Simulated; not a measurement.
Values for one crystal, relaxed and computed with PBEsol in a plane-wave PAW code; other levels are named.

```yaml
volume_per_atom: 23.53 Å³
electronic_character: metallic (no gap)
Formation energy from the elements (no fitted shifts): 320 meV/atom
Density of states at the Fermi level: 0.65 states/eV per atom (mean over ±0.08 eV)
```

Task: Which of these materials gives this?
A. MoRu3, Cu3Au type
B. TaMo, rock salt
C. MoW, CsCl type
D. Bi2Mo, C2/m (Mo on 4i, Bi on 4i, Bi on 4i)

Result: D, Bi2Mo, C2/m (Mo on 4i, Bi on 4i, Bi on 4i)

The start of the workflow was typed in or built on a structure type; neither database checked (COD, Materials Project) lists it. Its standing as an ambient phase is unchecked. The PBEsol relaxation kept the symmetry of its start; its stability against distortions is not shown here. The run is not spin-polarised. The volume moved by -18 % from the start of the relaxation. Its formation energy is positive at this level, so the cell may be metastable or incomplete. The references are the lowest solids computed at this level, not always the standard phases. Scalar-relativistic: spin–orbit coupling is off unless named, which matters more the heavier the elements.

Potentials: the earlier of the program's two PAW sets. The files were generated under PBE; for other functionals the program regenerates the frozen cores, and for LDA and PBEsol the local potential too.
